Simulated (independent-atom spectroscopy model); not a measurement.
ScIr₂: photoelectron survey

Material: ScIr₂, density 14.377 g/cm³ (from a cell in the Crystallography Open Database). Simulated survey. Each area is atoms × Dirac-Hartree-Slater cross section × dipole angular factor (unpolarised light) × TPP-2M mean free path, with flat transmission and tabulated elemental binding energies, so there are no chemical shifts. The TPP-2M gap parameter is set to 0, which shortens the paths if the solid is an insulator. Listed are full shells bound by more than 14 eV, with kinetic energy above 150 eV and area above 1 % of the strongest (a doublet is listed only if both partners pass the cuts on binding and kinetic energy, and then whole if its stronger partner passes 1 %); Auger lines and the 2s levels of N, O and F are left out, and shallow levels are bands in real solids.

Conditions: photon energy 1486.7 eV, 45° between source and analyser.

```tsv
binding energy (eV)	assignment	relative intensity
28.3	Sc 3p	3.4
48.0	Ir 5p3/2	9.9
51.1	Sc 3s	1.9
60.8	Ir 4f7/2	83.2
63.0	Ir 5p1/2	4.2
63.8	Ir 4f5/2	65.3
95.2	Ir 5s	4.1
296.3	Ir 4d5/2	100.0
311.9	Ir 4d3/2	69.0
398.7	Sc 2p3/2	17.4
403.6	Sc 2p1/2	8.9
495.8	Ir 4p3/2	44.2
498.0	Sc 2s	10.5
577.8	Ir 4p1/2	15.7
691.1	Ir 4s	12.0
```

Question: How do the shares of the listed intensity compare with the atomic fractions?

Answer: Ir: 90.6 % of the intensity, 66.7 % of the atoms; Sc: 9.4 % of the intensity, 33.3 % of the atoms. Subshell cross sections and mean free paths differ from peak to peak.
